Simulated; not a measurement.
In r²SCAN+D4 in a plane-wave PAW code, WS2 in the trigonal phase (R3m; W on 3a, S on 3a, S on 3a) relaxes to a = 3.173 Å, c = 18.815 Å. W has 6 nearest neighbours from 2.41 Å (trigonal prismatic); S on 3a has 3 nearest neighbours from 2.41 Å (trigonal pyramidal); S on 3a has 3 nearest neighbours from 2.41 Å (trigonal pyramidal). Its formation energy from the elements is -0.92 eV/atom, with no fitted shifts.

It is gapped at this level: 1.21 eV (indirect). HSE06 on the same cell gives 1.63 eV. Gap from r²SCAN+D4 with spin–orbit coupling: 1.07 eV. Electrons at the band edge weigh 0.50, 0.62, 0.62 mₑ (principal values). The hole mass is 0.65, 0.65, 0.71 mₑ (principal values).

The bulk modulus is 35.1 GPa. Bader charges are W +1.46, S -0.73 e.

The workflow started from a Materials Project entry (that database holds measured and hypothetical structures alike); the Crystallography Open Database files this formula in space group No. 160, but the cells were not matched. It is not the phase usual at ambient conditions (space group No. 194). Symmetry was held in the r²SCAN+D4 relaxation; whether a distortion lowers the energy is not shown. No spin polarisation was allowed. The references are the lowest solids computed at this level, not always the standard phases. Scalar-relativistic: spin–orbit coupling is off unless named, which matters more the heavier the elements.

Potentials: the later of the program's two PAW sets.
